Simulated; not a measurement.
## A trial form of Li3Au

The calculation used an electronic-structure code, DFT PBE, scalar-relativistic, plane waves, PAW. Cutoff 420 eV, Gaussian smearing, Γ-centred meshes. Cell and atoms relax first on a coarse mesh, the cell is then made exact in the group found at 0.06 to 0.08 Å, and last on a converged mesh; the steps can't lower the symmetry of their start. No spin polarisation.

Recipe of this trial structure of Li3Au: random cell by space group and Wyckoff sites (Fm-3m, No. 225). The dimensions are guesses.

```cif
data_structure
_symmetry_space_group_name_H-M 'Fm-3m'
_symmetry_Int_Tables_number 225
_cell_length_a 6.2386
_cell_length_b 6.2386
_cell_length_c 6.2386
_cell_angle_alpha 90.000
_cell_angle_beta 90.000
_cell_angle_gamma 90.000
_cell_volume 242.80
loop_
_atom_site_label
_atom_site_type_symbol
_atom_site_symmetry_multiplicity
_atom_site_Wyckoff_symbol
_atom_site_fract_x
_atom_site_fract_y
_atom_site_fract_z
_atom_site_occupancy
Li1 Li 8 c 0.25000 0.75000 0.75000 1
Li2 Li 4 a 0.00000 0.00000 0.00000 1
Au1 Au 4 b 0.50000 0.00000 0.00000 1
```

The zero of energy is the elements' standard structures at the same level; no fitted shifts are applied.

Task: Where does the relaxation end?

Result: The symmetry stays Fm-3m (No. 225). The end has the BiF3 (D0_3) type. The volume per atom grows by 2.8 %, from 15.2 to 15.6 Å³. The shortest distance goes from 2.70 Å (Li–Au and Li–Li) to 2.73 Å (Li–Au and Li–Li). Conventional cell: a = 6.297 Å. Li on a site of symmetry -43m is surrounded by 4 Au at 2.73 Å, 4 Li at 2.73 Å and 6 Li at 3.15 Å; around Li on a site of symmetry m-3m lie 8 Li at 2.73 Å and 6 Au at 3.15 Å; Au is surrounded by 8 Li at 2.73 Å and 6 Li at 3.15 Å.

```
Li Au
1.0
     0.00000    3.14836    3.14836
     3.14836    0.00000    3.14836
     3.14836    3.14836    0.00000
Li Au
3 1
Direct
  0.25000 0.25000 0.25000
  0.75000 0.75000 0.75000
  0.00000 0.00000 0.00000
  0.50000 0.50000 0.50000
```

Task: How does it come out in energy, and is it a metal?

Result:

| Property | Result |
| --- | --- |
| Formation energy | −0.41 eV/atom |
| Gap on the 10×10×10 mesh of the 4-atom cell | 0 eV (a metal) |

Whether it is stable depends on the other phases of the system, which aren't compared here.

The last run used Gaussian smearing of 0.10 eV. Spin–orbit coupling, which can matter for Au, is left out. A later test with randomly moved atoms came back to the same energy, though modes that don't fit the test's cell weren't probed.

Cost: of two of the runs behind this (PBE cell relaxation; inputs of 4 atoms), the shorter took 1.9 s of wall time and the longer 5.8 s, on one thread of Intel Xeon at 2.3 GHz. Launch command: `dft run input.yaml --threads 1 --pin off --max-ram 2560MiB --backend cpu --events-out ev --progress --plain --runs-dir out`. The hosts were shared, so the times are rough. The program was a development build.
